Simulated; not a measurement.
A slice through PbTe (rock salt). The slice is part of a {110} plane (indices of the conventional cell) through atoms, one period along u and two along v, with edges u (4.59 Å) and v (12.98 Å, at 90° to u); positions are given as fractions (u, v).

Method: r2SCAN+rVV10 (plane waves to 500 eV, PAW, scalar-relativistic). k mesh 3×7×7. Near the nuclei the fields are pseudised (PAW); where an atom keeps semicore shells as valence, they peak there. PbTe was relaxed with its symmetry unable to fall. Spin-orbit coupling is left out, though Pb and Te are heavy. The relaxation of PbTe began in Pnma and ended in this group.

```
|#+-. .-+|
|=-:   :-|
|--.   .-|
|#*-. .-*|
|@#=...=#|
|#*-. .-*|
|--.   .-|
|=-:   :-|
|#+-. .-+|
|@%=:.:=%|
|#+-. .-+|
|=-:   :-|
|--.   .-|
|#*-. .-*|
|@#=...=#|
|#*-. .-*|
|--.   .-|
|=-:   :-|
|#+-. .-+|
|@%=:.:=%|
```
Scale: ten equal steps from -1.73 (start of ' ') to 1.24 (end of '@'), in the order ' .:-=+*#%@'. Values: log₁₀ of the valence density in e/Å³. The map has 8 points along u (one character each, u = 0 at the left) and 20 along v (v = 0 in the bottom row). The scale is logarithmic, as a density can span decades between atoms and voids.

Task: Locate and name the atoms in the plane.

Result: Te at (0.00, 0.50); Te at (0.00, 0.00); Pb at (0.00, 0.25); Pb at (0.00, 0.75).
